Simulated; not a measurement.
Method: PBE with spin–orbit coupling; two-component spinors; PAW, 420 eV, Γ-centred 8×8×6 mesh, 0.05 eV Gaussian smearing; PAW files: the program's generated set soft_2.

A compound XSb has these computed properties.

```yaml
Space_group: P6_3/mmc (No. 194)
Conventional_cell: a = 5.308 Å, b = 5.308 Å, c = 6.143 Å, α = 90.00°, β = 90.00°, γ = 120.00°
Volume: 37.47 Å³/atom
Band_gap: zero (metallic)
Density_of_states_at_the_Fermi_level: 5.3 states/(eV·atom)
Magnetic_state: ferromagnetic (the only order tried)
Site_spin_moments: X 0.63 μB
Spin_moment_of_the_cell: 2.09 μB
Orbital_moment: On the X open shell the spin moment is 0.79 μB and the orbital moment 1.39 μB, opposed to it, 0.60 μB net (projected on atomic orbitals, along the moments' axis)
f_electrons_orthogonalised_atomic_orbitals: X 1.63
Formation_energy_from_the_elements_0_K_uncorrected: 0.01 eV/atom
```

Spin axis [001].

Sites: X on 2c, Sb on 2d.

Q: Which element is X?
A. Ra
B. Pa
C. Fr
D. At

A: B. X is Pa, so the compound is PaSb.

This is a trial structure: such lanthanide and actinide compounds mostly take the rock-salt structure.

Site moments are of spin, integrated over Gaussian weights of 0.5 Å, which gives about a tenth less on f atoms than spheres do. Only parallel moments were tried, so the real magnetic order may be another.

Run time: the run behind this (4 atoms in its input, 3 SCF iterations) took 7 min on 4 threads (processor not recorded). The program was a development build.
